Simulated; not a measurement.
GeF4:
```yaml
crystal:
  lattice:
    - [-2.91961, 2.91961, 2.91961]
    - [2.91961, -2.91961, 2.91961]
    - [2.91961, 2.91961, -2.91961]
  atoms:
    - { symbol: Ge, position: [0.00000, 0.00000, 0.00000] }
    - { symbol: F, position: [0.00000, 0.66110, 0.00000] }
    - { symbol: F, position: [0.33890, 0.33890, 0.33890] }
    - { symbol: F, position: [0.66110, 0.00000, 0.00000] }
    - { symbol: F, position: [0.00000, 0.00000, 0.66110] }
```

Relaxed with PBE. Special points in fractions of this cell's reciprocal vectors: Γ (0.000, 0.000, 0.000); H (0.500, -0.500, 0.500); N (0.000, 0.000, 0.500); P (0.250, 0.250, 0.250).

List the band energies nearest the valence-band maximum at these points for PBE in a plane-wave PAW code.

In eV from the valence-band maximum; about four levels below and three above (degenerate sets whole), none deeper than 8.9 eV; points with the same levels are listed once.

| k | below | above |
|---|---|---|
| Γ | -0.42 -0.42 -0.42 -0.38 -0.38 -0.38 | 5.70 11.30 12.39 12.39 12.39 |
| H | -0.83 -0.83 -0.83 0.00 0.00 0.00 | 7.69 10.56 10.56 10.56 |
| N | -0.46 -0.27 -0.18 -0.09 | 6.87 10.15 11.44 |
| P | -0.63 -0.63 -0.63 -0.19 -0.19 -0.19 | 6.95 10.97 10.97 10.97 |

Space group I-43m. The first step of the workflow began from a Materials Project structure, measured or hypothetical; the Crystallography Open Database files this formula in space group No. 217, but the cells were not matched. Whether it is the stable phase at ambient conditions was not checked. The cell was relaxed with PBE under the symmetry of its start; its stability against distortions is not shown here. A crystal of weakly bound molecules computed without a dispersion correction: the cell and the soft elastic constants depend strongly on that. Spin–orbit coupling is left out wherever it is not named.

Potentials: the earlier of the program's two PAW sets.
